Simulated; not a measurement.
SiO$_{2}$ (rutile, P4_2/mnm) at seven volumes, PBEsol (plane waves, PAW), shape and atoms relaxed at each. One row is withheld.

```json
[
 {"V (Å³/atom)": "7.147", "P (GPa)": "34.09", "gap on the k-mesh (eV)": "6.66"},
 {"V (Å³/atom)": "7.382", "P (GPa)": "20.71", "gap on the k-mesh (eV)": "6.37"},
 {"V (Å³/atom)": "7.618", "P (GPa)": "9.42", "gap on the k-mesh (eV)": "5.84"},
 {"V (Å³/atom)": "7.853", "P (GPa)": "0.00", "gap on the k-mesh (eV)": "5.36"},
 {"V (Å³/atom)": "8.089", "P (GPa)": "-7.76", "gap on the k-mesh (eV)": "4.93"},
 {"V (Å³/atom)": "8.325", "P (GPa)": "-13.99", "gap on the k-mesh (eV)": "4.56"},
 {"V (Å³/atom)": "8.560", "P (GPa)": "?", "gap on the k-mesh (eV)": "?"}
]
```

Q: Fit the shown pressures and predict the withheld one.

A: P = (3/2)B₀(x^(7/2) − x^(5/2))[1 + (3/4)(B′ − 4)(x − 1)] with x = (V₀/V)^(2/3). Least squares on the six rows gives V₀ = 7.855 Å³/atom, B₀ = 282 GPa, B′ = 5.25. At V = 8.560, x = 0.9443 and P = -19.35 GPa. The run itself gave -18.76 GPa.

Q: Do the same for the gap.

A: A parabola in y = ln(V/V₀) gives E_g = 5.40 + (-14.6)y + (-8)y² eV; at y = 0.0859 that is 4.09 eV. The run gave 4.24 eV. From 7.382 Å³/atom up, the gap falls smoothly and ever more slowly, but between the two smallest volumes it changes much less than over the next step. That kink gives the parabola the wrong curvature; a band edge may move to another band or point under strong compression.

This is a known high-pressure phase of the composition, computed here without temperature, from compression through zero pressure to tension. Symmetry was held in the PBEsol relaxation; whether a distortion lowers the energy is not shown.

Potentials: the earlier of the program's two PAW sets. The files were generated under PBE; for other functionals the program regenerates the frozen cores, and for LDA and PBEsol the local potential too.
